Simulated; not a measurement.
According to PBE (plane waves, PAW), CdO in the cubic phase (Pm-3n; Cd on 6c, O on 6d) relaxes to a = 6.288 Å. Against the elements it lies at -0.94 eV/atom, with no fitted shifts.

The Kohn–Sham gap is 0.31 eV (direct). The valence maximum lies at Γ and the conduction minimum at Γ. Gap from PBE with spin–orbit coupling: 0.30 eV. Electrons at the band edge weigh 0.081 mₑ (isotropic).

An equation-of-state fit gives a bulk modulus of 74.7 GPa.

The start of the workflow was typed in or built on a structure type; neither database checked (COD, Materials Project) lists it. It is not the phase usual at ambient conditions (space group No. 225). Symmetry was held in the PBE relaxation; its stability against distortions is not shown here. The volume moved by 22 % from the start of the relaxation. The references are the lowest solids computed at this level, not always the standard phases (solids in place of the gases). Scalar-relativistic: spin–orbit coupling is off unless named, which matters more the heavier the elements.

Potentials: the earlier of the program's two PAW sets.
